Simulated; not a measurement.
LaBi:
```xyz
2
Lattice="0.0000 3.3303 3.3303 3.3303 0.0000 3.3303 3.3303 3.3303 0.0000" Properties=species:S:1:pos:R:3 pbc="T T T"
La     3.3303     3.3303     3.3303
Bi     0.0000     0.0000     0.0000
```

Relaxed with PBE.

Problem. List the phonon frequencies at the special points (DFPT on a 3×3×3 q-mesh, Fourier-interpolated; the unnamed program at the PBE level (PAW)).

Solution. In cm⁻¹; no LO–TO term at Γ, as the run had none.

| q | frequencies |
|---|---|
| Γ | 0 0 0 102 102 102 |
| X | 46 46 60 104 104 111 |
| U | 56 61 68 98 112 113 |
| K | 56 61 68 98 112 113 |
| L | 76 76 87 87 94 132 |
| W | 53 53 79 102 111 111 |

Space group Fm-3m (rock salt). The first step of the workflow began from a Materials Project structure, measured or hypothetical; the Crystallography Open Database files this formula in space group No. 225, but the cells were not matched. Whether it is the stable phase at ambient conditions was not checked. Symmetry was held in the PBE relaxation; phonons on a q-mesh show no instability. As this level gives no gap, phonon frequencies hold no LO–TO term and depend on the k-mesh and smearing (Fermi–Dirac, 0.1 eV here). Scalar-relativistic: spin–orbit coupling is off unless named, which matters more the heavier the elements.

Potentials: the later of the program's two PAW sets.
